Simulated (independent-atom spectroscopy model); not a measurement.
Calculated for a thin film: kinematic factor at the mean atomic weight, Rutherford cross section in the laboratory frame with L'Ecuyer screening, area = atoms × cross section. Energy loss, isotope splitting and nuclear resonances are left out, resolution is ideal, and atoms about as light as the ion give no peak. Conditions: 1 MeV ⁴He ions, scattering angle 165°.

Task: Which composition gives this spectrum?

```csv
energy (keV),relative intensity
674,6.6
872,20.0
922,100.0
```

In this model the signal per atom, relative to the largest, is 0.0664 for the peak at 674, 0.400 for the peak at 872, 1.00 for the peak at 922.

A. CaInPt
B. Ca₂InPt₂
C. CaIn₂Pt
D. Ca₂In₂Pt

Result: B. Assignments: 674 Ca, 872 In, 922 Pt. Intensity over signal per atom gives Ca 6.6/0.0664 ≈ 100, In 20.0/0.400 ≈ 50, Pt 100.0/1.00 ≈ 100, in the ratio 2 : 1 : 2.
